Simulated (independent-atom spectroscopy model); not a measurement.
# X-ray reflectivity of SrTiO₃ / NiO / Al₂O₃

Model calculation of the specular X-ray reflectivity by Parratt recursion with Névot-Croce roughness and Henke factors; no beam divergence or background; θ is the grazing angle of incidence, not 2θ. Photon energy 10000 eV; layers from the top.

```
 layer  density (g/cm³)  thickness (nm)  roughness of its top (nm)
SrTiO₃             4.56            14.9                        0.3
   NiO             6.62            1.99                       0.16
 Al₂O₃             3.95       substrate                       0.66
```

```
θ (°)  log₁₀ R
  0.1    -0.01
 0.15    -0.02
  0.2    -0.04
 0.25    -0.36
  0.3    -1.79
 0.35    -1.35
  0.4    -1.59
 0.45    -2.78
  0.5    -2.42
 0.55    -2.09
  0.6    -2.38
 0.65    -3.66
  0.7    -3.09
 0.75    -2.67
  0.8    -2.84
 0.85    -3.70
  0.9    -3.97
 0.95    -3.23
    1    -3.23
 1.05    -3.74
  1.1    -5.67
 1.15    -3.89
  1.2    -3.67
 1.25    -3.90
  1.3    -4.72
 1.35    -4.85
  1.4    -4.22
 1.45    -4.17
  1.5    -4.49
 1.55    -5.31
  1.6    -5.03
 1.65    -4.59
  1.7    -4.57
 1.75    -4.91
  1.8    -5.82
 1.85    -5.28
  1.9    -4.87
 1.95    -4.89
    2    -5.33
 2.05    -6.62
  2.1    -5.41
 2.15    -5.09
  2.2    -5.21
 2.25    -5.86
  2.3    -6.60
 2.35    -5.52
  2.4    -5.34
 2.45    -5.58
  2.5    -6.56
 2.55    -6.37
```

The reflectivity stays below one half from 0.25° on. Away from its ends the grid shows 11 minima deeper than 0.02 in log₁₀ R, and log₁₀ R is -6.4 at 2.55°.
